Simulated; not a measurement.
Consider the following.

CoGe:
```yaml
crystal:
  lattice:
    - [5.80311, 1.85745, 0.00000]
    - [-5.80311, 1.85745, 0.00000]
    - [-0.78930, 0.00000, 4.80558]
  atoms:
    - { symbol: Co, position: [0.00000, 0.00000, 0.00000] }
    - { symbol: Co, position: [0.00000, 0.00000, 0.50000] }
    - { symbol: Co, position: [0.80454, 0.19546, 0.67485] }
    - { symbol: Co, position: [0.19546, 0.80454, 0.32515] }
    - { symbol: Ge, position: [0.81625, 0.18375, 0.18212] }
    - { symbol: Ge, position: [0.18375, 0.81625, 0.81788] }
    - { symbol: Ge, position: [0.56904, 0.43096, 0.28048] }
    - { symbol: Ge, position: [0.43096, 0.56904, 0.71952] }
```

This is the r²SCAN-relaxed structure.

Problem. All from plane-wave PAW r²SCAN, unless another level is named. Give the electronic character.

Solution. metallic (no gap).

Problem. Give the formation energy from the elements (no fitted shifts).

Solution. -0.048 eV/atom.

Problem. Next, the density of states at the Fermi level?

Solution. 0.49 states/eV per atom (mean over ±0.08 eV).

Space group C2/m. The first step of the workflow began from a Materials Project structure, measured or hypothetical; the Crystallography Open Database copy checked does not list it. Whether it is the stable phase at ambient conditions was not checked. Symmetry was held in the r²SCAN relaxation; its stability against distortions is not shown here. No spin polarisation was allowed. The references are the lowest solids computed at this level, not always the standard phases. Spin–orbit coupling is left out wherever it is not named.

Potentials: the earlier of the program's two PAW sets.
